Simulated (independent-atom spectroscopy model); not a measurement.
Calculated thin-foil intensities (RBEB ionisation, xraylib yields and rates) for an ideal detector. Only a fixed set of main lines is modelled (Kα, Kβ; from Sc Lℓ, Lη, Lα, Lβ1-4,6,15, Lγ1-3; from Gd Mα and Mβ, which are rough), and Siegbahn partners within 80 eV are merged at their weighted mean. Lines under 0.5 % are left out. Conditions: 80 keV beam, spectrum up to 20 keV.

Question: Which composition gives this spectrum?

```tsv
energy (keV)	relative intensity
0.811	4.7
0.831	1.1
0.930	74.8
0.949	19.2
1.022	3.8
2.307	100.0
2.422	57.9
2.464	6.2
2.525	29.4
3.313	34.5
3.590	4.0
8.041	58.3
8.905	7.8
9.419	1.4
10.731	2.8
10.839	24.3
12.691	1.2
12.976	5.2
13.024	8.9
13.211	1.2
15.248	1.8
```

In this model the signal per atom, relative to the largest, is 0.646 for the peak at 0.930, 0.576 for the peak at 2.307, 1.00 for the peak at 2.422, 0.595 for the peak at 3.313.

A. KCu₂BiS₃
B. K₂Cu₂BiS₄
C. K₂CuBiS
D. KCuBi₂S₄

Answer: A. Assignments: 0.811 Cu Lℓ, 0.831 Cu Lη, 0.930 Cu Lα1,2, 0.949 Cu Lβ1, 1.022 Cu Lβ3,4, 2.307 S Kα1,2, 2.422 Bi Mα1,2, 2.464 S Kβ1,3, 2.525 Bi Mβ, 3.313 K Kα1,2, 3.590 K Kβ1,3, 8.041 Cu Kα1,2, 8.905 Cu Kβ1,3, 9.419 Bi Lℓ, 10.731 Bi Lα2, 10.839 Bi Lα1, 12.691 Bi Lβ4, 12.976 Bi Lβ2,15, 13.024 Bi Lβ1, 13.211 Bi Lβ3, 15.248 Bi Lγ1. Intensity over signal per atom gives Cu 74.8/0.646 ≈ 120, S 100.0/0.576 ≈ 170, Bi 57.9/1.00 ≈ 58, K 34.5/0.595 ≈ 58, in the ratio 2 : 3 : 1 : 1.
